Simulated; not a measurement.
A starting guess for Ag:

```xyz
8
Lattice="5.1526 0.0000 0.0000 0.0000 5.1526 0.0000 0.0000 0.0000 5.1526" Properties=species:S:1:pos:R:3 pbc="T T T"
Ag     0.0000     0.0000     0.0000
Ag     2.5763     2.5763     2.5763
Ag     1.2882     0.0000     2.5763
Ag     3.8645     0.0000     2.5763
Ag     2.5763     1.2882     0.0000
Ag     2.5763     3.8645     0.0000
Ag     0.0000     2.5763     1.2882
Ag     0.0000     2.5763     3.8645
```

Task: What pressure does PBE (plane waves, PAW) find here?

Result: 7.8 GPa.

Task: Cell and atoms are relaxed under the start's symmetry. What changes?

Result: The volume grows by 7.8 % and the energy changes by -30 meV/atom; space group Pm-3n. Structure at the end of this first relaxation, on a coarse k-mesh:
```xyz
8
Lattice="5.2834 0.0000 0.0000 0.0000 5.2834 0.0000 0.0000 0.0000 5.2834" Properties=species:S:1:pos:R:3 pbc="T T T"
Ag     0.0000     0.0000     0.0000
Ag     2.6417     2.6417     2.6417
Ag     1.3208     0.0000     2.6417
Ag     3.9625     0.0000     2.6417
Ag     2.6417     1.3208     0.0000
Ag     2.6417     3.9625     0.0000
Ag     0.0000     2.6417     1.3208
Ag     0.0000     2.6417     3.9625
```

The start of the workflow was typed in or built on a structure type; neither database checked (COD, Materials Project) lists it. It is not the phase usual at ambient conditions (space group No. 225). Symmetry was held in the PBE relaxation; whether a distortion lowers the energy is not shown. No spin polarisation was allowed.

Potentials: the later of the program's two PAW sets.
